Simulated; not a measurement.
A run. Input:

Input:
```yaml
crystal:
  lattice:
    - [3.150760172, 0.0, 0.0]
    - [-1.575380086, 2.7286383502, 0.0]
    - [0.0, 0.0, 5.0475284295]
  atoms:
    - { symbol: Mg, position: [0.3333333333, 0.6666666667, 0.75] }
    - { symbol: Mg, position: [0.6666666667, 0.3333333333, 0.25] }
kpoints:
  mp_grid: { grid: [15, 15, 8] }
  band_path:
    path:
      - [[0.0, 0.0, 0.0], [0.5, 0.0, 0.0], [0.3333333333, 0.3333333333, 0.0], [0.0, 0.0, 0.0], [0.0, 0.0, 0.5], [0.5, 0.0, 0.5], [0.3333333333, 0.3333333333, 0.5], [0.0, 0.0, 0.5]]  # Γ-M-K-Γ-A-L-H-A
      - [[0.5, 0.0, 0.5], [0.5, 0.0, 0.0]]  # L-M
      - [[0.3333333333, 0.3333333333, 0.5], [0.3333333333, 0.3333333333, 0.0]]  # H-K
    npoints: 12
basis: { xc_grid: 2 }
hamiltonian:
  xc: pbe
  dispersion: d3bj
  pseudopotentials: { paw: { folder: ./paw }, kind: paw }
scf:
  n_extra_bands: 8
  convergence: { dr2_threshold: 0.0000000001 }
  occupations: { method: gaussian, width: 0.1 }
checkpoint: { write: metal.run }
output:
  forces: true
  stress: true
  eigenvalues: true
  cutoff_correction: 700 eV
  dos:
    e_range: [-15.0, 12.0]
    de: 0.05
    nscf_kmesh: { grid: [23, 23, 12] }
    projected: { site_lists: { cell: [Mg] } }
```

Output (shortened):

```
Pseudopotential: Mg, paw, valence charge 10
Functional definition: PBE
Crystal: 2 atoms, lattice volume = 43.395 Å³
Basis set: ecut = 420 eV, 845 PW (Γ), exchange–correlation on 48×48×72 points (8 copies of the dense FFT grid, shifted against one another)
Bands: 18, of which v1, the nominal top of the filled ones, is band 10 counted from 1 (9 counted from 0)
Symmetry: 24 space group operations
Space group: P63/mmc (ITA 194), of the structure as read, at distance tolerance 3.5e-5 Å
k-points: 135 of 1800
SCF iter   1: F=—  HF=-3848.204087 eV  |F-HF|=—  |Δ(HF+E_count)|=         —  Δρ=1.37e-2  dr2=1.05e-1  ethr=3.10e-3  ⟨swp⟩=5.5  Hψ=12389  notcnv=0  defer=117
preconditioner: auto → none
SCF iter   2: F=—  HF=-3848.202292 eV  |F-HF|=—  |Δ(HF+E_count)|=   1.79e-3  Δρ=9.86e-3  dr2=5.55e-2  ethr=5.27e-4  ⟨swp⟩=1.2  Hψ=3566  notcnv=0  defer=183
SCF iter   3: F=—  HF=-3848.190408 eV  |F-HF|=—  |Δ(HF+E_count)|=   1.19e-2  Δρ=1.54e-3  dr2=8.66e-4  ethr=2.78e-4  ⟨swp⟩=2.0  Hψ=2832  notcnv=0  defer=183
SCF iter   4: F=—  HF=-3848.190476 eV  |F-HF|=—  |Δ(HF+E_count)|=   6.83e-5  Δρ=1.32e-4  dr2=5.91e-6  ethr=4.33e-6  ⟨swp⟩=2.0  Hψ=2443  notcnv=0  defer=183
SCF iter   5: F=—  HF=-3848.190457 eV  |F-HF|=—  |Δ(HF+E_count)|=   1.90e-5  Δρ=1.34e-5  dr2=2.61e-8  ethr=2.95e-8  ⟨swp⟩=2.0  Hψ=3474  notcnv=0  defer=183
SCF iter   6: F=—  HF=-3848.190458 eV  |F-HF|=—  |Δ(HF+E_count)|=   6.85e-7  Δρ=1.91e-6  dr2=6.96e-10  ethr=1.30e-10  ⟨swp⟩=2.0  Hψ=3202  notcnv=0  defer=183
SCF iter   7: F=-3848.190458 eV  HF=-3848.190458 eV  |F-HF|=2.73e-12  |Δ(HF+E_count)|=   1.16e-9  Δρ=7.96e-8  dr2=8.26e-13  ethr=1.00e-12  ⟨swp⟩=9.8  Hψ=10521  notcnv=0
SCF 1 converged in 7 iterations: F = -3848.190458 eV  dr2 = 8.26e-13
NSCF: frozen V_eff on 111 k-points
NSCF: frozen V_eff on 392 k-points
SCF converged after 7 iterations
Free energy (F): -3848.190458 eV
Harris-Foulkes:  -3848.190458 eV  (|F-HF|=2.73e-12)
Internal energy: -3848.185874 eV  (E = F + TS)
E sigma→0 (E₀):  -3848.188166 eV
Entropy (-TS):   -0.004584 eV (-2.292 meV/atom)
Estimated correction to a cutoff of 700 eV: -0.000978 eV
Fermi energy:    6.080383 eV
--- Per-component energies (eV) ---
  E_band       = -705.345436
  E_kinetic    = 139.045155
  E_local      = -3383.427706  (includes V_loc(G=0)·N_el)
  E_nonlocal   = 390.829899
  E_hartree    = 1151.554205
  E_xc         = -52.323670
  E_vxc        = -67.510252  (∫ρ·V_xc dr)
  E_paw        = -602.260426  (= ΣΔE_a)
  E_vpaw       = -87.390639  (= ΣTr[D̂ρ^β])
  E_aug_tail   = -0.000304  (compensation charges beyond the density's cutoff)
  E_ewald      = -1491.003016
  E_disp       = -0.600011  (pairwise vdW)
  E_smearing   = -0.004584  (= −TS)
  E_closure    =  0.000000  (closes the sum)
  Σ components = -3848.190458   (vs F -3848.190458, Δ=0.00e0)
  [band-id]    e_kinetic+e_local+e_nonlocal+2·e_hartree+e_vxc+e_vpaw+e_augmentation_tail = -705.345436   (vs E_band -705.345436, Δ=-3.55e-7)
--- Forces (eV/Å), atoms counted from 1 ---
  atom   1  Mg     0.00000000     0.00000000     0.00000000
  atom   2  Mg     0.00000000     0.00000000     0.00000000
  max |Σ_I F_I| component: 4.63e-18 eV/Å
--- Stress (GPa, compression-positive) ---
        0.003018       0.000000       0.000000
        0.000000       0.003018       0.000000
        0.000000       0.000000       0.001356
  P = ⅓ Tr σ = 0.0025 GPa (0.025 kbar)
--- Band table (eV; the first three rows and the last of 135) ---
  k-point 0: bands = ["-69.8340", "-69.8298", "-36.6093", "-36.5735", "-36.5735", "-36.5672", "-36.5670", "-36.5670", "-1.0955", "4.3849", "4.9708", "17.1980", "17.1980", "17.4062", "17.4062", "18.2791", "19.8550", "21.1592"]
  k-point 1: bands = ["-69.8338", "-69.8299", "-36.6077", "-36.5732", "-36.5732", "-36.5688", "-36.5672", "-36.5672", "-1.0025", "3.3259", "6.1875", "17.2685", "17.2685", "17.4638", "17.4638", "17.5278", "19.9159", "20.0544"]
  k-point 2: bands = ["-69.8333", "-69.8304", "-36.6032", "-36.5734", "-36.5725", "-36.5725", "-36.5679", "-36.5679", "-0.7243", "2.1820", "7.8048", "15.6337", "17.4709", "17.4709", "17.6276", "17.6276", "19.8904", "20.0777"]
  k-point 134: bands = ["-69.8293", "-69.8293", "-36.5997", "-36.5997", "-36.5899", "-36.5899", "-36.5747", "-36.5747", "6.2367", "6.2367", "6.7148", "6.7148", "7.7353", "7.7353", "17.6612", "17.6612", "17.6815", "17.6815"]
```

Cost: about 28 core-seconds (a rough figure) on shared cores.

Space group P6_3/mmc (hcp (Mg type)). Symmetry was held in the PBE+D3(BJ) relaxation. The pairwise dispersion correction was not fitted to metals.

Potentials: the earlier of the program's two PAW sets.

The program is a plane-wave DFT code.
